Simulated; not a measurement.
Total density of states per atom from PBEsol in a plane-wave PAW code, in 0.25 eV bins, energy from the valence-band maximum:

| E (eV) | states/eV/atom |
|---|---|
| -7.85 | 0.06 |
| -7.60 | 0.09 |
| -7.35 | 0.23 |
| -7.10 | 0.62 |
| -6.85 | 0.10 |
| -6.60 | 0.00 |
| -6.35 | 0.01 |
| -6.10 | 0.21 |
| -5.85 | 0.64 |
| -5.60 | 0.55 |
| -5.35 | 0.68 |
| -5.10 | 1.75 |
| -4.85 | 2.30 |
| -4.60 | 1.25 |
| -4.35 | 1.43 |
| -4.10 | 2.32 |
| -3.85 | 0.75 |
| -3.60 | 0.89 |
| -3.35 | 1.72 |
| -3.10 | 1.00 |
| -2.85 | 0.76 |
| -2.60 | 0.31 |
| -2.35 | 0.75 |
| -2.10 | 0.97 |
| -1.85 | 0.53 |
| -1.60 | 0.26 |
| -1.35 | 1.00 |
| -1.10 | 1.12 |
| -0.85 | 0.71 |
| -0.60 | 0.58 |
| -0.35 | 0.67 |
| -0.10 | 0.86 |
| 0.15 | 0.00 |
| 0.40 | 0.00 |
| 0.65 | 0.00 |
| 0.90 | 0.01 |
| 1.15 | 0.01 |
| 1.40 | 0.02 |
| 1.65 | 0.02 |
| 1.90 | 0.03 |
| 2.15 | 0.04 |
| 2.40 | 0.05 |
| 2.65 | 0.08 |
| 2.90 | 0.11 |
| 3.15 | 0.15 |
| 3.40 | 0.29 |
| 3.65 | 0.33 |
| 3.90 | 0.00 |
| 4.15 | 0.00 |
| 4.40 | 0.00 |
| 4.65 | 0.02 |
| 4.90 | 0.08 |
| 5.15 | 0.17 |

Task: Pick the material that matches.
(A) NbRu, rock salt
(B) Zn2SnO4, spinel
(C) MgO, P6_3/mmc (Mg on 2c, O on 2d)
(D) LaNiO3, R-3c (La on 6a, Ni on 6b, O on 18e)

Result: B, Zn2SnO4, spinel. Top 1 eV of the valence band: O 2p 79 %, Zn 3d 18 %. Bottom 1 eV of the conduction band: Sn 5s 28 %, O 2p 28 %, Zn 4s 21 %, O 2s 20 %. Projections are on Löwdin-orthogonalised atomic valence shells; empty p or d shells of many metals are not among them.

Space group Fd-3m (spinel). A made-up cell: these elements were put on the sites of a structure type; the Crystallography Open Database copy checked does not list it. Whether it is the stable phase at ambient conditions was not checked. The cell was relaxed with PBEsol under the symmetry of its start; its stability against distortions is not shown here. Scalar-relativistic: spin–orbit coupling is off unless named, which matters more the heavier the elements.

Potentials: the earlier of the program's two PAW sets. The files were generated under PBE; for other functionals the program regenerates the frozen cores, and for LDA and PBEsol the local potential too.
